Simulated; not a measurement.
Phonons of ZnSiP2 (chalcopyrite) at Γ, N = (0.5, 0.0, 0.0), X = (0.5, 0.5, 0.0), M = (0.5, 0.5, 0.5).

ZnSiP2 (chalcopyrite)

```
ZnSiP2
1.0
   -2.70935     2.70935     5.26972
    2.70935    -2.70935     5.26972
    2.70935     2.70935    -5.26972
Zn Si P
2 2 4
Direct
  0.75000   0.25000   0.50000
  0.00000   0.00000   0.00000
  0.25000   0.75000   0.50000
  0.50000   0.50000   0.00000
  0.14230   0.12500   0.51730
  0.60770   0.62500   0.48270
  0.37500   0.85770   0.98270
  0.87500   0.39230   0.01730
```

These are PBE (plane waves to 420 eV, PAW, scalar-relativistic) values and carry that method's errors. Harmonic phonons by density-functional perturbation theory on a 8×8×8 k mesh, in cm⁻¹; i marks imaginary ones, q is in fractions of the reciprocal vectors of the cell shown, and the three acoustic modes at Γ are left out. The non-analytic (LO-TO) term is not included, so polar modes at Γ have their transverse values. The program warned that its band solver left a few bands short of their tolerance. Relaxed ZnSiP2 has the space group of a phase filed in the COD or a table of measured cells, and wasn't matched to it further. ZnSiP2 was relaxed with its symmetry unable to fall.

| q | wavenumbers (cm⁻¹) |
|---|---|
| Γ | 102 (×2), 128, 141, 178 (×2), 251 (×2), 313, 313 (×2), 320, 323, 333, 369, 440 (×2), 446, 469, 469 (×2) |
| N = (0.5, 0.0, 0.0) | 90, 96, 103, 117, 118, 137, 163, 171, 198, 214, 252, 263, 295, 315, 325, 333, 342, 357, 433, 450, 461, 463, 476, 481 |
| X = (0.5, 0.5, 0.0) | 83 (×2), 90 (×2), 106 (×2), 162 (×2), 220 (×2), 272 (×2), 309 (×2), 322 (×2), 363 (×2), 455 (×2), 459 (×2), 470 (×2) |
| M = (0.5, 0.5, 0.5) | 86 (×2), 99 (×2), 108 (×2), 151 (×2), 214 (×2), 264 (×2), 308 (×2), 324 (×2), 360 (×2), 458 (×2), 471 (×2), 473 (×2) |

The structure shows no imaginary mode at these points (lowest 83 cm⁻¹ at X = (0.5, 0.5, 0.0)); other wave vectors were not tested.

Highest mode: 481 cm⁻¹ at N = (0.5, 0.0, 0.0).
